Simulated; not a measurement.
TaRe$_{3}$ in space group I4/mmm (No. 139; Re on 2b, Re on 4d, Ta on 2a), a = b = 3.942 Å, c = 7.905 Å, α = β = γ = 90.00°; the cell used has 4 atoms.

Relaxed with PBEsol.

Task: Decompose the optical modes at the zone centre into irreducible representations, and say which are infrared and Raman allowed.

Result: Point group 4/mmm: Γ_opt = 2A2u + B1g + Eg + 2Eu. Infrared: A2u, Eu. Raman: B1g, Eg.

Task: Assign frequencies (DFPT, plane-wave PAW PBEsol).

Result: A2u 102, Eu 106, B1g 122, Eg 135, Eu 184, A2u 229 cm⁻¹.

Subscripts of B labels follow the axes of the standard setting.

A made-up cell: these elements were put on the sites of a structure type; neither database checked (COD, Materials Project) lists it. Its standing as an ambient phase is unchecked. The cell was relaxed with PBEsol under the symmetry of its start; its stability against distortions is not shown here. The run is not spin-polarised. As this level gives no gap, phonon frequencies hold no LO–TO term and depend on the k-mesh and smearing (Fermi–Dirac, 0.1 eV here). Axis ratios of metals converge slowly with the k-mesh, so a and c are less sure than the volume. Scalar-relativistic: spin–orbit coupling is off unless named, which matters more the heavier the elements.

Potentials: the earlier of the program's two PAW sets. The files were generated under PBE; for other functionals the program regenerates the frozen cores, and for LDA and PBEsol the local potential too.
